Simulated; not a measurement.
## YHg: input and output

The input, for the program (plane waves, PAW):

```yaml
crystal:
  lattice:
    - [3.812787, 0.0, 0.0]
    - [0.0, 3.812787, 0.0]
    - [0.0, 0.0, 3.812787]
  atoms:
    - { symbol: Hg, position: [0.0, 0.0, 0.0] }
    - { symbol: "Y", position: [0.5, 0.5, 0.5] }
  symmetry: { tolerance: 0.0003 }
kpoints:
  mp_grid: { grid: [9, 9, 9], shift: [0, 0, 0] }
  band_path:
    path:
      - [0.0, 0.0, 0.0]
      - [0.0, 0.5, 0.0]
      - [0.5, 0.5, 0.0]
      - [0.0, 0.0, 0.0]
      - [0.5, 0.5, 0.5]
      - [0.0, 0.5, 0.0]
      - [0.5, 0.5, 0.5]
      - [0.5, 0.5, 0.0]
    npoints: 8
magnetization:
  spin_polarized: false
scf:
  occupations: { method: fermi_dirac, width: 0.0136 }
  lower_state_search: "off"
  max_iter: 200
hamiltonian:
  pseudopotentials: { kind: paw }
  xc: r2scan
basis:
  ecutwfc: 500
  fft_grid_basis: typed
output:
  forces: true
  stress: true
  eigenvalues: true
  bader: true
  populations: true
  elf: true
  write_potential: true
  volumetric_format: npy
  dos:
    e_range: [-12, 8]
    de: 0.05
    projected: { site_lists: { Hg: [Hg], "Y": ["Y"] } }
checkpoint:
  read: saved_state
```

The saved state is an earlier solution for the same cell, perhaps on another mesh. 

Output (shortened):

```
SCF iter   1: F=-17688.6674 eV  Δρ=1.40e-3  dr2=1.52e-3  dr2_τ=1.27e-3
SCF iter   2: F=-17688.6685 eV  Δρ=7.00e-4  dr2=3.65e-4  dr2_τ=3.55e-5
SCF iter   3: F=-17688.6687 eV  Δρ=2.08e-4  dr2=2.90e-5  dr2_τ=2.30e-6
SCF iter   4: F=-17688.6687 eV  Δρ=6.15e-5  dr2=1.84e-6  dr2_τ=2.44e-7
SCF iter   5: F=-17688.6687 eV  Δρ=1.59e-5  dr2=1.01e-7  dr2_τ=1.54e-8
SCF iter   6: F=-17688.6687 eV  Δρ=5.15e-6  dr2=1.99e-8  dr2_τ=1.24e-9
Free energy (F): -17688.6687 eV
Harris-Foulkes:  -17688.6687 eV  (|F-HF|=3.26e-8)
Internal energy: -17688.6676 eV  (E = F + TS)
E sigma→0 (E₀):  -17688.6681 eV
Entropy (-TS):   -0.0011 eV (-0.545 meV/atom)
Fermi energy:    12.2738 eV
--- Forces (eV/Å), atoms counted from 1 ---
  atom   1  Hg     0.0000     0.0000     0.0000
  atom   2  Y      0.0000     0.0000     0.0000
--- Stress (GPa, compression-positive) ---
       -5.1942       0.0000       0.0000
        0.0000      -5.1942       0.0000
        0.0000       0.0000      -5.1942
  P = ⅓ Tr σ = -5.1942 GPa (-51.942 kbar)
--- Bader charges: 2 sites ---
  site symbol  charge [e]  shift [e]
     0     Hg     -1.6528     0.0000
     1      Y      1.6528     0.0000
```

Total energies depend on the potentials used, so only differences within one code and one set of settings carry meaning.

Origin: a known structure type with other elements, at an estimated volume, so it need not be a known compound.

Run time: the run behind this (2 atoms in its input) needed 14 s of wall time on one thread (processor not recorded). The program was a development build.
